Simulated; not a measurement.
HfP₄Si₂:
```
CELL_PARAMETERS angstrom
      3.61727     0.00000     0.00000
     -1.80863     3.13264     0.00000
      0.00000     0.00000    45.00000
ATOMIC_POSITIONS crystal
  P  0.33333 0.66667 0.39528
  Si 0.66667 0.33333 0.41665
  P  0.66667 0.33333 0.46608
  Hf 0.00000 0.00000 0.50000
  P  0.33333 0.66667 0.53392
  Si 0.33333 0.66667 0.58335
  P  0.66667 0.33333 0.60472
```
Free-standing layer in the xy plane with vacuum along z and no interaction between images.

Relaxed with PBE.

**Question.** Tabulate the total density of states from plane-wave PAW PBE.

**Answer.** States/eV per cell of 7 atoms, means over 0.25 eV bins, energy of the bin centre from the Fermi level.

| E (eV) | total |
|---|---|
| -7.85 | 3.91 |
| -7.60 | 1.80 |
| -7.35 | 1.34 |
| -7.10 | 1.15 |
| -6.85 | 1.52 |
| -6.60 | 2.52 |
| -6.35 | 0.39 |
| -6.10 | 0.38 |
| -5.85 | 0.39 |
| -5.60 | 0.81 |
| -5.35 | 2.24 |
| -5.10 | 3.76 |
| -4.85 | 2.25 |
| -4.60 | 3.15 |
| -4.35 | 4.84 |
| -4.10 | 5.65 |
| -3.85 | 4.40 |
| -3.60 | 3.86 |
| -3.35 | 4.68 |
| -3.10 | 3.48 |
| -2.85 | 3.64 |
| -2.60 | 4.51 |
| -2.35 | 2.79 |
| -2.10 | 5.83 |
| -1.85 | 10.59 |
| -1.60 | 4.65 |
| -1.35 | 4.49 |
| -1.10 | 1.25 |
| -0.85 | 1.18 |
| -0.60 | 1.50 |
| -0.35 | 0.97 |
| -0.10 | 1.14 |
| 0.15 | 1.26 |
| 0.40 | 1.42 |
| 0.65 | 1.89 |
| 0.90 | 2.48 |
| 1.15 | 1.65 |
| 1.40 | 1.77 |
| 1.65 | 2.94 |
| 1.90 | 7.54 |
| 2.15 | 3.90 |
| 2.40 | 4.36 |
| 2.65 | 3.91 |
| 2.90 | 4.85 |
| 3.15 | 4.38 |
| 3.40 | 5.52 |
| 3.65 | 6.40 |
| 3.90 | 4.97 |
| 4.15 | 6.93 |
| 4.40 | 5.55 |
| 4.65 | 4.44 |

Space group P-3m1 (MA2Z4 (octahedral core, outer Z over the far inner Z)-type). The layer was typed in or built on a layer type; whether it exists free-standing was not checked. The PBE relaxation kept the symmetry of its start; its stability against distortions is not shown here. The run is not spin-polarised. Spin–orbit coupling is left out wherever it is not named.

Potentials: the later of the program's two PAW sets.
